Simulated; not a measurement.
Phonons of a relaxed structure of TiO$_{2}$ by density-functional perturbation theory (low response-accuracy setting, no LO–TO term) at the zone centre. Level of theory: PBEsol (plane waves to 420 eV, PAW, scalar-relativistic). Γ-centred k-mesh 6×6×6, Fermi–Dirac smearing 0.05 eV.

```xyz
12
Lattice="4.7807 0.0000 0.0000 0.0000 4.8618 0.0000 -0.8744 0.0000 4.9253" Properties=species:S:1:pos:R:3 pbc="T T T"
Ti     1.1453     0.2673     1.0521
Ti     3.1983     2.6982     1.4106
Ti     2.7611     4.5945     3.8733
Ti     0.7081     2.1636     3.5147
O      0.0087     1.5947     1.7072
O      4.3348     4.0256     0.7555
O      3.8976     3.2672     3.2181
O     -0.4284     0.8363     4.1698
O      1.7114     3.6883     2.3121
O      2.6321     1.2574     0.1506
O      2.1950     1.1735     2.6133
O      1.2742     3.6045     4.7747
```

Space group P2₁/c (No. 14), AFLOW prototype A2B_mP12_14_2e_e (C43, as in ZrO2).

```
q                                                                                                                                        wavenumbers (cm⁻¹; i marks imaginary)
-  ---------------------------------------------------------------------------------------------------------------------------------------------------------------------------
Γ  0 (×3), 138, 184, 221, 226, 230, 237, 283, 297, 306, 308, 309, 334, 339, 360, 382, 393, 402, 418, 442, 467, 492, 494, 502, 512, 517, 569, 571, 588, 628, 649, 663, 729, 780
```

### Question
What do these wavenumbers say about the structure?

### Answer
No instability shows at these points (nothing beyond 15i cm⁻¹, the threshold used here). Other wavevectors were not sampled, so this does not prove stability.

No spin polarisation in the result.

The first start was generated by placing the elements on the sites of a structure type. A measured structure of TiO2 has the same space group, P2₁/c (No. 14); the sites were not compared with it. Another known form has space group No. 61.
